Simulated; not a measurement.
Formation energies at 0 K from plane-wave PAW r²SCAN, against the elements in the same set-up, with no fitted corrections:

```tsv
phase	ΔH_f (eV/atom)
AlPt, P2_13 (Al on 4a, Pt on 4a)	-1.114
Al2Pt, fluorite or antifluorite type	-0.969
Al3Pt2, La2O3 or Ni2Al3 type	-1.086
```

Problem. Is Al3Pt2, La2O3 or Ni2Al3 type stable against these phases and the elements?

Solution. The lowest competing mixture is 0.60 Al2Pt + 0.40 AlPt (fractions of atoms) at -1.027 eV/atom, so it lies 58 meV/atom below it and is stable within this set. The full set behind this holds at least three quarters of the ordered compounds of these elements in the selection from the Crystallography Open Database that was checked; others could change the result.

Standing as an ambient phase not checked: Al3Pt2, La2O3 or Ni2Al3 type; AlPt, P2_13 (Al on 4a, Pt on 4a). Perhaps ordered models of mixed-site phases: AlPt, P2_13 (Al on 4a, Pt on 4a). All cells were relaxed under the symmetry of their starts (and spin orders); stability against distortions was not tested throughout. Rows with no word on spin ran without spin polarisation. Scalar-relativistic: spin–orbit coupling is off unless named, which matters more the heavier the elements.

Potentials: the later of the program's two PAW sets.

Formation energies count from the lowest solids of the elements computed at the same level, not from gases.
